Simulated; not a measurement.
Input:

Input:
```yaml
crystal:
  lattice:
    - [3.4603502909, 0.0, 0.0]
    - [0.0, 3.4603502909, 0.0]
    - [0.0, 0.0, 4.2308761375]
  atoms:
    - { symbol: Lu, position: [0.0, 0.0, 0.0] }
    - { symbol: Tl, position: [0.5, 0.5, 0.5] }
kpoints:
  mp_grid: { grid: [12, 12, 10] }
  band_path:
    path:
      - [[0.0, 0.0, 0.0], [0.0, 0.5, 0.0], [0.5, 0.5, 0.0], [0.0, 0.0, 0.0], [0.0, 0.0, 0.5], [0.0, 0.5, 0.5], [0.5, 0.5, 0.5], [0.0, 0.0, 0.5]]  # Γ-X-M-Γ-Z-R-A-Z
      - [[0.0, 0.5, 0.0], [0.0, 0.5, 0.5]]  # X-R
      - [[0.5, 0.5, 0.0], [0.5, 0.5, 0.5]]  # M-A
    npoints: 12
hamiltonian:
  xc: r2scan
  pseudopotentials: { kind: paw }
scf:
  n_extra_bands: 8
  convergence: { dr2_threshold: 0.0000000001 }
  occupations: { method: gaussian, width: 0.1 }
checkpoint: { write: metal.run }
output:
  forces: true
  stress: true
  eigenvalues: true
  cutoff_correction: 700 eV
  dos:
    e_range: [-15.0, 12.0]
    de: 0.05
    nscf_kmesh: { grid: [18, 18, 15] }
    projected: { site_lists: { cell: [Lu, Tl] } }
```

Output (shortened):

```
Lu: projections on atomic orbitals take those of the free atom [Kr 4d10] 4f14 5s2 5p6 5d1 6s2, of charge +0.00 (hamiltonian.pseudopotentials.projection_atoms) …
Pseudopotential: Lu, paw, valence charge 25
Pseudopotential: Tl, paw, valence charge 13
Functional definition: r2SCAN
Crystal: 2 atoms, lattice volume = 50.661 Å³
Basis set: ecut = 500 eV, 1271 PW (Γ), exchange–correlation on 108×108×128 points (64 copies of the dense FFT grid, shifted against one another)
Bands: 27, of which v1, the nominal top of the filled ones, is band 19 counted from 1 (18 counted from 0)
Symmetry: 16 space group operations
Space group: P4/mmm (ITA 123), of the structure as read, at distance tolerance 3.7e-5 Å
k-points: 168 of 1440
SCF iter   1: F=—  HF=-26202.941765 eV  |F-HF|=—  |Δ(HF+E_count)|=         —  Δρ=1.01e-2  dr2=4.55e-2  dr2_τ=2.63e-2  ethr=1.77e-3  ⟨swp⟩=5.2  Hψ=21453  notcnv=0  defer=3
preconditioner: auto → Kerker (q_TF=auto, 2.601 Å⁻¹)
SCF iter   2: F=—  HF=-26202.938838 eV  |F-HF|=—  |Δ(HF+E_count)|=   2.93e-3  Δρ=5.90e-3  dr2=1.81e-2  dr2_τ=2.70e-3  ethr=1.20e-4  ⟨swp⟩=3.9  Hψ=13171  notcnv=0  defer=418
SCF iter   3: F=—  HF=-26202.932923 eV  |F-HF|=—  |Δ(HF+E_count)|=   5.91e-3  Δρ=3.61e-3  dr2=8.69e-3  dr2_τ=2.41e-4  ethr=4.77e-5  ⟨swp⟩=2.3  Hψ=8248  notcnv=0  defer=417
SCF iter   4: F=—  HF=-26202.932773 eV  |F-HF|=—  |Δ(HF+E_count)|=   1.51e-4  Δρ=1.28e-3  dr2=1.64e-3  dr2_τ=4.07e-5  ethr=2.29e-5  ⟨swp⟩=2.4  Hψ=7889  notcnv=0  defer=416
SCF iter   5: F=—  HF=-26202.932925 eV  |F-HF|=—  |Δ(HF+E_count)|=   1.52e-4  Δρ=4.06e-4  dr2=1.70e-4  dr2_τ=1.21e-6  ethr=4.32e-6  ⟨swp⟩=2.0  Hψ=5974  notcnv=0  defer=416
SCF iter   6: F=—  HF=-26202.933019 eV  |F-HF|=—  |Δ(HF+E_count)|=   9.44e-5  Δρ=1.24e-4  dr2=1.44e-5  dr2_τ=1.54e-7  ethr=4.46e-7  ⟨swp⟩=2.0  Hψ=7007  notcnv=0  defer=416
SCF iter   7: F=—  HF=-26202.933025 eV  |F-HF|=—  |Δ(HF+E_count)|=   5.98e-6  Δρ=4.44e-5  dr2=2.07e-6  dr2_τ=8.11e-8  ethr=3.80e-8  ⟨swp⟩=2.0  Hψ=6644  notcnv=0  defer=416
SCF iter   8: F=—  HF=-26202.933029 eV  |F-HF|=—  |Δ(HF+E_count)|=   3.93e-6  Δρ=1.94e-5  dr2=3.70e-7  dr2_τ=5.07e-9  ethr=5.45e-9  ⟨swp⟩=2.0  Hψ=7349  notcnv=0  defer=416
SCF iter  12: F=-26202.933029 eV  HF=-26202.933029 eV  |F-HF|=1.46e-11  |Δ(HF+E_count)|=  1.82e-11  Δρ=3.15e-7  dr2=4.49e-11  dr2_τ=3.89e-12  ethr=1.00e-12  ⟨swp⟩=11.8  Hψ=24286  notcnv=0
SCF 1 converged in 12 iterations: F = -26202.933029 eV  dr2 = 4.49e-11
NSCF: frozen V_eff on 111 k-points
NSCF: frozen V_eff on 440 k-points
SCF converged after 12 iterations
Free energy (F): -26202.933029 eV
Harris-Foulkes:  -26202.933029 eV  (|F-HF|=1.46e-11)
Internal energy: -26202.925008 eV  (E = F + TS)
E sigma→0 (E₀):  -26202.929019 eV
Entropy (-TS):   -0.008021 eV (-4.011 meV/atom)
Estimated correction to a cutoff of 700 eV: -0.001822 eV
Fermi energy:    14.415012 eV
--- Per-component energies (eV) ---
  E_band       = 35.145750
  E_kinetic    = 755.657081
  E_local      = -7635.228961  (includes V_loc(G=0)·N_el)
  E_nonlocal   = 886.236835
  E_hartree    = 3184.792416
  E_xc         = -432.589132
  E_vxc        = -448.975194  (∫ρ·V_xc dr)
  E_paw        = -17577.630868  (= ΣΔE_a)
  E_vpaw       = 79.649783  (= ΣTr[D̂ρ^β])
  E_aug_tail   = 0.000029  (compensation charges beyond the density's cutoff)
  E_vtau       = 28.221080  (kinetic-family band-sum trace: ∫τ·v_τ [+ j·A + Jᵃ·Aᵃ] dr)
  E_ewald      = -5385.879693
  E_core_change = 1.717284  (= ΣΔE_core)
  E_smearing   = -0.008021  (= −TS)
  E_closure    =  0.000000  (closes the sum)
  Σ components = -26202.933029   (vs F -26202.933029, Δ=0.00e0)
  [band-id]    e_kinetic+e_local+e_nonlocal+2·e_hartree+e_vxc+e_vpaw+e_augmentation_tail+e_vtau = 35.145485   (vs E_band 35.145750, Δ=-2.65e-4)
--- Forces (eV/Å), atoms counted from 1 ---
  atom   1  Lu     0.00000000     0.00000000     0.00000000
  atom   2  Tl     0.00000000     0.00000000     0.00000000
  max |Σ_I F_I| component: 0.0 eV/Å
--- Stress (GPa, compression-positive) ---
        0.080301       0.000000       0.000000
        0.000000       0.080301       0.000000
        0.000000       0.000000      -0.236216
  P = ⅓ Tr σ = -0.0252 GPa (-0.252 kbar)
--- Band table (eV; the first three rows and the last of 168) ---
  k-point 0: bands = ["-44.1897", "-14.2537", "-14.0891", "-14.0891", "1.9628", "2.1317", "2.4176", "2.4176", "2.5187", "4.2965", "8.6559", "8.6616", "8.6796", "8.6796", "8.6954", "8.6954", "8.6999", "13.9565", "14.4422", "15.0421", "18.5431", "18.5431", …
  k-point 1: bands = ["-44.1896", "-14.2577", "-14.0890", "-14.0890", "1.9647", "2.1438", "2.4177", "2.4177", "2.5191", "4.4016", "8.6550", "8.6621", "8.6800", "8.6800", "8.6969", "8.6969", "8.7004", "13.0821", "14.4340", "15.6097", "17.9097", "17.9097", …
  k-point 2: bands = ["-44.1895", "-14.2681", "-14.0888", "-14.0888", "1.9697", "2.1751", "2.4182", "2.4182", "2.5202", "4.7081", "8.6528", "8.6634", "8.6810", "8.6810", "8.7007", "8.7007", "8.7017", "11.7302", "14.4122", "16.2497", "17.2127", "17.2127", …
  k-point 167: bands = ["-44.1692", "-14.3179", "-14.3179", "-14.2295", "2.0899", "2.2096", "2.2096", "2.6087", "2.8016", "8.5539", "8.6675", "8.6675", "8.6886", "8.7006", "8.7006", "8.7120", "10.5860", "11.7616", "11.8243", "11.8243", "18.2889", "18.6859", …
```

Cost: around 80 core-seconds (rough) on shared cores.

The first step of the workflow began from a Materials Project structure, measured or hypothetical; the Crystallography Open Database copy checked does not list it. With Lu and Tl taken as one species the cell has the higher symmetry I4/mmm, so it may be an ordered model of a mixed-site phase. Whether it is the stable phase at ambient conditions was not checked. The cell keeps a stress of up to 0.2 GPa. Symmetry was held in the r²SCAN relaxation; whether a distortion lowers the energy is not shown. Spin–orbit coupling is left out wherever it is not named.

Potentials: the later of the program's two PAW sets.

The program is a plane-wave DFT code.
